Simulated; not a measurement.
ScN4Si2:
```xyz
7
Lattice="2.9635 0.0000 0.0000 -1.4818 2.5665 0.0000 0.0000 0.0000 40.0000" Properties=species:S:1:pos:R:3 pbc="T T F"
N      0.0000     1.7110    16.5014
Si     1.4818     0.8555    16.9846
N      1.4818     0.8555    18.7271
Sc     0.0000     0.0000    20.0000
N      0.0000     1.7110    21.2729
Si     0.0000     1.7110    23.0154
N      1.4818     0.8555    23.4986
```
Free-standing layer in the xy plane with vacuum along z and no interaction between images.

In-plane strain on the r²SCAN+D4-relaxed layer, atoms relaxed; DFT-r²SCAN+D4 with PAW potentials. Strained cells keep their symmetry and size, so buckling under compression is not allowed; words on stability below refer to the unstrained layer.

```
strain x / y (%)  ΔE (meV/atom)  tension xx (N/m)  tension yy (N/m)  thickness (Å)  work function (eV)
----------------  -------------  ----------------  ----------------  -------------  ------------------
-4 / -4                       ?                 ?                 ?              ?                   ?
-2 / -2                    15.9            -12.26            -12.26           7.07                7.15
-1 / 0                      1.5             -4.39             -1.38           7.02                7.16
0 / 0                       0.0              0.00              0.00           7.00                7.16
1 / 0                         ?                 ?                 ?              ?                   ?
2 / 2                      14.4             10.06             10.06           6.92                7.15
4 / 4                      53.5             17.49             17.49           6.84                7.01
```

Q: Some entries are withheld; supply them.

A: 
- 1 / 0, ΔE (meV/atom): 1.4
- 1 / 0, tension xx (N/m): 4.06
- 1 / 0, tension yy (N/m): 1.38
- 1 / 0, thickness (Å): 6.98
- 1 / 0, work function (eV): 7.17
- -4 / -4, ΔE (meV/atom): 66.6
- -4 / -4, tension xx (N/m): -26.68
- -4 / -4, tension yy (N/m): -26.68
- -4 / -4, thickness (Å): 7.15
- -4 / -4, work function (eV): 7.17

Space group P-3m1 (MA2Z4 (octahedral core, outer Z over the far inner Z)-type). The layer was typed in or built on a layer type; whether it exists free-standing was not checked. The cell was relaxed with r²SCAN+D4 under the symmetry of its start; its stability against distortions is not shown here. The workflow began spin-polarised and lost its moments. The strained cells were run without starting moments.

Potentials: the later of the program's two PAW sets.
